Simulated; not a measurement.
**¹⁷O NMR of the central transition in InP2H6NO6**

Cell: a refined structure from the COD, ions relaxed with PBE at fixed cell.

Space group P6_3mc (No. 186); a = 5.4705, c = 13.0895 Å, γ = 120.00°.

```csv
site,Wyckoff,site symmetry,x,y,z
In,2b,3m.,0.6667,0.3333,0.3999
H3,2b,3m.,0.3333,0.6667,0.6379
H5,2a,3m.,0.0000,0.0000,0.4410
H7,6c,.m.,0.4358,0.8716,0.2248
H13,2b,3m.,0.3333,0.6667,0.1195
P15,2b,3m.,0.3333,0.6667,0.5305
P17,2a,3m.,0.0000,0.0000,0.3335
N,2b,3m.,0.3333,0.6667,0.1982
O21,6c,.m.,0.8451,0.1549,0.2963
O27,6c,.m.,0.4896,0.9792,0.5002
```

One atom of each set is listed.

All values are calculated (DFT, r2SCAN, plane waves and PAW, scalar-relativistic, 500 eV cutoff, Γ-centred 5×5×2 k-points, Fermi–Dirac smearing 0.02 eV), not measured.

¹⁷O has I = 5/2 and Q = -25.58 mb (Pyykkö 2018); at 21.1 T its Larmor frequency is ν₀ = 121.8 MHz. Only the quadrupole interaction is simulated: positions count from each site's isotropic chemical shift, and J coupling is left out, as are shift anisotropy and dipolar coupling, which fast spinning averages.

(1) Simulate the second-order pattern (fast magic-angle spinning, Gaussian broadening 0.07 kHz) of site O21 (1 P at 1.55 Å, 1 In at 2.17 Å, angle 123°).

Results:

(1) The calculation gives C_Q = -5.29 MHz and η = 0.53, so ν_Q = 0.794 MHz and the centre of gravity lies at -12.4 ppm (-1.51 kHz).

(offset (kHz), height): (-3.772, 0), (-3.604, 4), (-3.436, 8), (-3.269, 8), (-3.101, 9), (-2.933, 14), (-2.765, 27), (-2.598, 29), (-2.430, 33), (-2.262, 37), (-2.094, 50), (-1.926, 100), (-1.759, 72), (-1.591, 66), (-1.423, 68), (-1.255, 81), (-1.088, 84), (-0.920, 61), (-0.752, 52), (-0.584, 46), (-0.417, 42), (-0.249, 39), (-0.081, 13), (0.087, 0)

The largest force is 0.6 eV/Å, so the atoms aren't at the calculated equilibrium and relaxing them would move these values. Without spin–orbit coupling (the program notes it for In) the gradients can shift by some per cent, and by up to a factor of two, as the program warns. The entry's hydrogen positions were far off; the other atoms hardly move on relaxation.

Timing: the run behind this (32 atoms in its input) took 91 s of wall time on one thread of Intel Xeon Platinum 8488C (Sapphire Rapids). Command: `dft run input.yaml --threads 1 --pin off --max-ram 3072MiB --backend cpu --events-out ev --progress --plain --runs-dir out`. The host was shared, so the time is rough. The program was a development build.
